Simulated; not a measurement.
## Convex hull of Sc–Si

Theory: DFT PBE, scalar-relativistic, plane waves, PAW. Settings: cutoff 420 eV, Γ-centred meshes spaced at most about 0.3 Å⁻¹, and about 0.25 Å⁻¹ or finer for metals (2π included), Gaussian smearing. No spin polarisation.

Formation energies are uncorrected and refer to the elements' standard structures at the same level.

These are static total energies at zero pressure.

Database cells and invented structures were relaxed alike (other known phases may be missing); the table has the lowest at each composition. Materials Project cells can be hypothetical. The lowest database cell of Si (-0.001) lies slightly below the reference, and the hull starts from that value.

```tsv
phase	lowest structure	reached from	V (Å³/atom)	ΔE_f (eV/atom)	above hull (eV/atom)	gap on mesh (eV)
Sc4Si	P-1 (No. 2)	a relaxed cell, shaken at random and relaxed again	21.9	-0.337	0.074	0.00
Sc3Si	P6_3/mmc (No. 194)	Ni3Sn (D0_19) type (P6_3/mmc)	19.9	-0.389	0.125	0.00
Sc2Si	I4_1/amd (No. 141)	ThSi2 type (I4_1/amd)	20.4	-0.337	0.348	0.00
Sc5Si3	P6_3/mcm (No. 193)	a Materials Project cell	19.7	-0.771	0.000	0.00
Sc3Si2	R-3c (No. 167)	corundum type (R-3c)	23.6	-0.401	0.384	0.00
ScSi	Cmcm (No. 63)	a Materials Project cell	18.2	-0.839	0.000	0.00
Sc2Si3	R-3m (No. 166)	tetradymite type (R-3m)	17.7	-0.509	0.162	0.00
ScSi2	Cmmm (No. 65)	a relaxed cell, shaken at random and relaxed again	17.3	-0.395	0.164	0.00
ScSi3	P4mm (No. 99)	a relaxed cell, shaken at random and relaxed again	16.1	-0.215	0.204	0.00
ScSi5	P4/nmm (No. 129)	4-connected net of one element, guests in its cages, changed on relaxing	17.9	0.102	0.382	0.00
ScSi6	Im-3m (No. 229)	4-connected net of one element, guests in its cages	20.9	0.332	0.573	0.00
ScSi8	P6/mmm (No. 191)	4-, 6-connected net of one element, guests in its cages	17.6	0.173	0.360	0.00
ScSi10	P-31m (No. 162)	5-connected net of one element, guests in its cages	17.6	0.259	0.412	0.00
```

On the hull of the phases computed: Sc5Si3, ScSi. The deepest is ScSi at -0.839 eV/atom.

Sc4Si in this cell would release 74 meV/atom by parting into 46.7 % Sc + 53.3 % Sc5Si3 (shares of atoms). Sc3Si in this cell would release 125 meV/atom by parting into 33.3 % Sc + 66.7 % Sc5Si3 (shares of atoms). Sc2Si3 in this cell would release 162 meV/atom by parting into 20.0 % Si + 80.0 % ScSi (shares of atoms). Some types were kept out of the candidates beforehand, so the set may lack a known form.
